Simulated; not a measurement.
# The Be–H–Br system

All numbers below come from DFT PBE, scalar-relativistic, plane waves, PAW. All cells share a 420 eV cutoff and Γ-centred k meshes spaced at most about 0.3 Å⁻¹ (about 0.25 or finer for metals, 2π included). No spin polarisation.

The zero of energy is the elements' standard structures at the same level (H₂ as a molecule); no fitted shifts are applied. The references include crystalline Br.

All energies are static (0 K, no zero-point motion). No dispersion correction is applied, so the spacing and binding between layers, chains or molecules are poorly described (Be3H2 P-3m1, Be2H3 R32, BeH4 P4/mmm, HBr Cmc2_1, BeBr2 Ibam and others). Kohn–Sham gaps at this level usually fall short of measured ones. The reference form of Br is held partly by dispersion forces, which this level lacks. With hydrogen, zero-point motion can shift formation energies by some tens of meV/atom.

Database cells and invented structures were relaxed alike (other known phases may be missing); the table has the lowest at each composition (cells that fell apart into unbonded atoms are left out). The Crystallography Open Database lists cells of BeH2, HBr in space groups or compositions that no row was matched to. With those missing, distances from the hull are lower bounds, and a phase on this hull needn't be on the true one. Materials Project cells can be hypothetical.

```csv
phase,lowest structure,reached from,V (Å³/atom),ΔE_f (eV/atom),"above hull (eV/atom, at least)",gap on mesh (eV)
Be4H,P-1 (No. 2),"a relaxed cell, shaken at random and relaxed again",8.3,0.142,0.161,0.00
Be3H2,P-3m1 (No. 164),ordered vacancies on the anion sites of caesium chloride,6.8,0.227,0.265,0.00
Be2H3,R32 (No. 155),Ni3Se2 type (R32),8.5,0.236,0.294,0.00
Be4H7,Cmmm (No. 65),"3-, 4-connected net, bridging atoms on its edges",13.6,0.231,0.292,0.00
BeH2,Cc (No. 9),"a relaxed cell, shaken at random and relaxed again",10.3,-0.064,0.000,5.31
BeH4,P4/mmm (No. 123),random cell,6.1,0.537,0.575,0.00
Be7Br,Fm-3m (No. 225),random cell,10.5,0.726,0.922,0.00
BeBr,P6_3/mmc (No. 194),close-packed anion layers stacked ABAC,18.7,0.559,1.341,0.00
HBr,Cmc2_1 (No. 36),a Materials Project cell,30.0,-0.256,0.000,4.98
BeBr2,Ibam (No. 72),a Materials Project cell,34.3,-1.043,0.000,5.17
BeBr3,P6_3/mmc (No. 194),La3Al type (P6_3/mmc),40.7,-0.347,0.435,0.00
Be3H4Br2,P1 (No. 1),"a relaxed cell, shaken at random and relaxed again",18.0,-0.117,0.273,3.18
```

On the hull of the phases computed: BeH2, HBr, BeBr2. The deepest is BeBr2 at -1.043 eV/atom. Invented structures that reach it: BeH2.

Be4H in this cell would release 161 meV/atom by parting into 70.0 % Be + 30.0 % BeH2 (shares of atoms). Be3H2 in this cell would release 265 meV/atom by parting into 40.0 % Be + 60.0 % BeH2 (shares of atoms). Be3H4Br2 in this cell would release 273 meV/atom by parting into 33.3 % BeBr2 + 66.7 % BeH2 (shares of atoms). Some structure types and database cells were kept out of the candidates from the start, so a known form may be missing.
